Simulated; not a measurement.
In DFT-r²SCAN with PAW potentials, ScTi3C in the anti-perovskite structure (Pm-3m) relaxes to a = 4.309 Å. Sc has 12 nearest neighbours from 3.05 Å (cuboctahedral); C has 6 nearest neighbours from 2.15 Å (octahedral). Against the elements it lies at -0.27 eV/atom, with no fitted shifts.

Electronic character: metallic (no gap).

An equation-of-state fit gives a bulk modulus of 134 GPa. Bader charges are Sc +1.13, Ti +0.52, C -2.70 e.

The start of the workflow was typed in or built on a structure type; neither database checked (COD, Materials Project) lists it. Whether it is the stable phase at ambient conditions was not checked. Symmetry was held in the r²SCAN relaxation; whether a distortion lowers the energy is not shown. No spin polarisation was allowed. The references are the lowest solids computed at this level, not always the standard phases.

Potentials: the earlier of the program's two PAW sets. The files were generated under PBE; for other functionals the program regenerates the frozen cores, and for LDA and PBEsol the local potential too.
